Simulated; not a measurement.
Relaxed YN (rock salt):

```
YN
1.0
    0.00000     4.90583     4.90583
    2.45292     0.00000     2.45292
    2.45292     2.45292     0.00000
N Y
2 2
Cartesian
  0.00000   0.00000   0.00000
  2.45292   4.90583   2.45292
  2.45292   2.45292   2.45292
  2.45292   4.90583   4.90583
```

A phonon eigenvector at L = (0.5, 0.0, 0.0) is frozen into this cell: atom i moves by Q times the vector below, so Q is the largest atomic displacement, in Å. The cell is held. (q is in reciprocal vectors of the primitive cell; the cell shown is doubled to hold the pattern.)

```
atom       x       y       z
----  ------  ------  ------
Y3     0.577  -0.577  -0.577
Y4    -0.577   0.577   0.577
```

Atoms not listed stay in place.

The numbers are results of PBE (plane waves to 420 eV, PAW, scalar-relativistic), not measurements. k mesh 6×12×12 (Γ-centred), Fermi-Dirac smearing 0.05 eV. E stands for the smeared free energy. YN is run without spin polarisation. YN was relaxed with its symmetry unable to fall. ΔE is measured from the undisplaced structure.

```tsv
Q (Å)	ΔE (eV/cell)
-0.180	0.935
-0.120	0.421
-0.060	0.106
0.000	0.000
0.060	0.106
0.120	0.421
0.180	0.935
```

Problem. Which DFPT wavenumber at L = (0.5, 0.0, 0.0) belongs to this mode?
(A) 545 cm⁻¹
(B) 301 cm⁻¹
(C) 133 cm⁻¹
(D) 366 cm⁻¹

Solution. B, 301 cm⁻¹. The curvature of the scan gives 301 cm⁻¹

(A displaced cell: forces are minus the slopes of the energy, force constants its curvatures, and phonons follow from these.)
